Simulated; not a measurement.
Values for one crystal, relaxed and computed with an electronic-structure code at the PBEsol level (PAW); other levels are named.

| Quantity | Result |
|---|---|
| Volume per atom | 8.27 Å³ |
| Band gap | 4.55 eV (indirect) |
| Mechanical stability | stable (all eigenvalues of C positive) |
| Hole effective mass, band 2 of 3 at the edge | 0.91 along [100], 0.91 along [110], 2.1 along [111] (mₑ) |
| Dynamical stability on the path | stable (no imaginary branch) |
| Electron effective mass | 0.33, 0.33, 0.58 mₑ (principal values) |
| Zero-point energy | 90.5 meV/atom |

Problem. Which of these materials gives this?
A. AlZnInO4, R3m (Pearson symbol hR7)
B. AlN, rock salt
C. LiF, rock salt
D. GaN, zinc blende

Solution. B, AlN, rock salt

Space group Fm-3m (rock salt). This is a known high-pressure phase of the composition, computed here at zero pressure and temperature. The cell was relaxed with PBEsol under the symmetry of its start. The volume moved by -16 % from the start of the relaxation.

Potentials: the earlier of the program's two PAW sets. The files were generated under PBE; for other functionals the program regenerates the frozen cores, and for LDA and PBEsol the local potential too.
